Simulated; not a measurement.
The relaxed structure here is a generated cell of Si2W: the first start was made by placing the elements on the sites of a structure type, and the end was not matched to a known phase here, so it may be hypothetical. Known forms of Si2W include space group No. 139.

The end point of a relaxation of Si2W. Space group Cmcm (No. 63). Calculation: r2SCAN (plane waves to 500 eV, PAW, scalar-relativistic).

```cif
data_Si8W4
_chemical_formula_sum 'W4 Si8'
_space_group_name_H-M_alt 'Cmcm'
_space_group_IT_number 63
_space_group_name_Hall '-C 2c 2'
_cell_length_a 3.27365
_cell_length_b 8.49200
_cell_length_c 5.98016
_cell_angle_alpha 90.000
_cell_angle_beta 90.000
_cell_angle_gamma 90.000
loop_
_atom_site_label
_atom_site_type_symbol
_atom_site_symmetry_multiplicity
_atom_site_Wyckoff_symbol
_atom_site_fract_x
_atom_site_fract_y
_atom_site_fract_z
_atom_site_occupancy
W1 W 4 c 0.00000 0.07058 0.75000 1
Si1 Si 8 f 0.00000 0.64673 0.05936 1
```
(The calculation used a cell of 6 atoms; values per cell refer to that cell.)

For Si2W, the volume per atom is 13.85 Å³ and the band gap comes out as no gap (metallic). The density of states at the Fermi level comes out as about 0.12 states/eV/atom (0.05 eV Fermi–Dirac broadening, 15×15×8 k-mesh) and the shortest distances is Si–Si 2.28 Å; Si–W 2.55 Å; W–W 3.22 Å. The k-mesh comes out as 15×15×8.

Band energies at high-symmetry points (eV from the Fermi level; labels of this space group; no spin-orbit coupling), from −5 eV up to 2.4 eV:

```json
[
 {"point": "Γ", "energies": "-4.25 -3.99 -2.87 -2.84 -2.70 -2.29 -1.42 -1.12 1.27 2.23"},
 {"point": "Y", "energies": "-3.70 -3.45 -2.69 -1.57 -1.34 -1.24 -0.52 -0.49 -0.18 0.01 2.02"},
 {"point": "C0", "energies": "-4.55 -3.58 -3.55 -2.91 -2.39 -2.37 -0.07 1.59 1.97 2.01"},
 {"point": "Σ0", "energies": "-4.55 -3.58 -3.55 -2.91 -2.39 -2.37 -0.07 1.59 1.97 2.01"},
 {"point": "Z", "energies": "-3.73 -3.73 -3.13 -3.13 -3.00 -3.00 -0.71 -0.71 2.20 2.20"},
 {"point": "A0", "energies": "-2.96 -2.96 -2.65 -2.65 -0.97 -0.97 1.19 1.19 2.11 2.11"},
 {"point": "E0", "energies": "-2.96 -2.96 -2.65 -2.65 -0.97 -0.97 1.19 1.19 2.11 2.11"},
 {"point": "T", "energies": "-4.34 -4.34 -4.04 -4.04 -2.77 -2.77 -2.43 -2.43 -0.46 -0.46 0.90 0.90 2.38 2.38"}
]
```

No spin polarisation in the result.

The run could not lose the symmetry of its start, so the end can be a saddle point.

It was reached from a disturbed copy of a P6/mmm (No. 191) cell, against which it lies -0.58 eV/atom.
